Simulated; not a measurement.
SrTe:
```xyz
2
Lattice="0.0000 3.3035 3.3035 3.3035 0.0000 3.3035 3.3035 3.3035 0.0000" Properties=species:S:1:pos:R:3 pbc="T T T"
Sr     0.0000     0.0000     0.0000
Te     3.3035     3.3035     3.3035
```

Relaxed with PBEsol.

Task: Decompose the optical modes at the zone centre into irreducible representations, and say which are infrared and Raman allowed.

Result: Point group m-3m: Γ_opt = T1u. Infrared: T1u. Raman: none.

Task: Assign frequencies (DFPT, plane-wave PAW PBEsol; without the LO–TO term).

Result: T1u 119 cm⁻¹.

Space group Fm-3m (rock salt). Symmetry was held in the PBEsol relaxation; of distortions, only those at the zone centre were tested. Spin–orbit coupling is left out wherever it is not named.

Potentials: the later of the program's two PAW sets.
